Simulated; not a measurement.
**What settings do to one calculation: As started on an O site next to an O vacancy in wurtzite ZnO, 15 atoms, charge −1**

unnamed code (PAW, plane waves), atoms fixed. The base input:

```yaml
crystal:
  lattice:
    - [6.459848, 0.000000, 0.000000]
    - [0.000000, 5.594393, 0.000000]
    - [0.000000, 0.000000, 5.214519]
  atoms:
    - { symbol: Zn, position: [0.242916, 0.165185, 0.484590] }
    - { symbol: Zn, position: [0.004958, 0.676974, 0.478122] }
    - { symbol: Zn, position: [0.732888, 0.176891, 0.504303] }
    - { symbol: Zn, position: [0.503166, 0.653141, 0.504132] }
    - { symbol: Zn, position: [0.009926, 0.338482, 0.026662] }
    - { symbol: Zn, position: [0.488131, 0.356501, 0.005850] }
    - { symbol: Zn, position: [0.241521, 0.846886, 0.989095] }
    - { symbol: Zn, position: [0.752097, 0.829546, 0.983205] }
    - { symbol: O, position: [0.990413, 0.339891, 0.398671] }
    - { symbol: O, position: [0.268117, 0.844671, 0.364018] }
    - { symbol: O, position: [0.736085, 0.836832, 0.382463] }
    - { symbol: O, position: [0.992219, 0.643398, 0.876426] }
    - { symbol: O, position: [0.743154, 0.151266, 0.883941] }
    - { symbol: O, position: [0.511800, 0.643715, 0.892586] }
    - { symbol: As, position: [0.512659, 0.328073, 0.384119] }
kpoints:
  mp_grid: { grid: [2, 2, 2], shift: [0.5, 0.5, 0.5] }
hamiltonian:
  xc: pbesol
total_charge: -1
scf:
  occupations: { method: fermi_dirac, width: 0.01 }
output:
  forces: true
  eigenvalues: true
  populations: true
  charged_corrections: { epsilon: 8.3 }
```

Command:

```sh
dft run in.yaml --threads 8 --pin off --max-ram 13300MiB --runs-dir r --events-out ev --progress --plain
```

It converged in 12 iterations and 3 s of wall time on 8 threads of a Platinum 8259CL processor, on a host shared with other runs; peak host memory 0.71 GiB; largest force component 13.24 eV/Å. The cutoff was the default, 420 eV. The base isn't a converged reference: it has few k points, and its atoms are unrelaxed, some of them close together. Each run below changes the keys shown and caps the iterations.

| run | changed | ending | iterations | free energy less the base (meV per atom) | rms change of forces (eV/Å) | change of pressure (GPa) | wall time (s, shared host) |
| --- | --- | --- | --- | --- | --- | --- | --- |
| 1 | mixing algorithm msr1, mixing beta 0.4, max_iter 100 | converged | 12 | 0.0 | 0.000 | – | 3.4 CPU |
| 2 | mixing beta 1.0, max_iter 6 | not converged | – | – | – | – | – |
| 3 | ecutrho_ratio 1, max_iter 100 | converged | 11 | -785.9 | 0.661 | – | 2.3 CPU |
| 4 | n_extra_bands 0, max_iter 60 | refused | – | – | – | – | – |
| 5 | max_iter 6, xc pbe | not converged | – | – | – | – | – |
| 6 | mixing algorithm broyden, xc_grid 3 (2 is the default), max_iter 70 | converged | 12 | 0.0 | 0.000 | – | 2.8 CPU |
| 7 | width 1.0 eV, mixing beta 0.03, max_iter 50, k points a 3×3×3 mesh centred on Γ | converged | 11 | -218.0 | 0.379 | – | 7.6 CPU |
| 8 | ecutwfc 300 eV, dispersion d3bjatm, max_iter 80 | converged | 12 | other zero | 0.159 | – | 1.9 CPU |
| 9 | ecutwfc 180 eV, mixing beta 0.03, max_iter 100 | converged | 12 | 10979.2 | 1.414 | – | 1.4 CPU |
| 10 | accuracy high, occupations methfessel_paxton, max_iter 50 | converged | 16 | 0.0 | 0.000 | – | 3.2 CPU |

«Other zero»: another functional, charge or dispersion term moves the zero of energy, so the difference says nothing of accuracy.

Task: Which changes leave the result alone, and which of the same physical model moves the forces most?

Result: The forces move by under 0.002 eV/Å in runs 1, 6, 10. Run 9 (ecutwfc 180 eV, mixing beta 0.03, max_iter 100) moves them most among the runs with the same functional, charge and dispersion term, by 1.414 eV/Å.

Task: Why did some runs give no result?

Result: - run 2: did not converge after 6 iterations: dr2 = 5.37e-4 (threshold 1.00e-7), under the density mixer `msr1`, which `scf.mixing.algorithm: auto` chose by the deck's other keys (type `scf.mixing.algorithm: msr1` to keep it);
- run 4: inconsistent input (scf.n_extra_bands, scf.occupations.method): n_bands = 74 leaves no empty band above the 74 bands per channel that the deck's 148 electrons occupy, and the occupations search for the Fermi level (a smearing at a finite width, or …
- run 5: did not converge after 6 iterations: dr2 = 3.51e-4 (threshold 1.00e-7), under the density mixer `msr1`, which `scf.mixing.algorithm: auto` chose by the deck's other keys (type `scf.mixing.algorithm: msr1` to keep it);

Hardware used for the timed runs behind this: 8 threads of Intel Xeon Platinum 8259CL. The machines were shared with other jobs. The program was a development build.
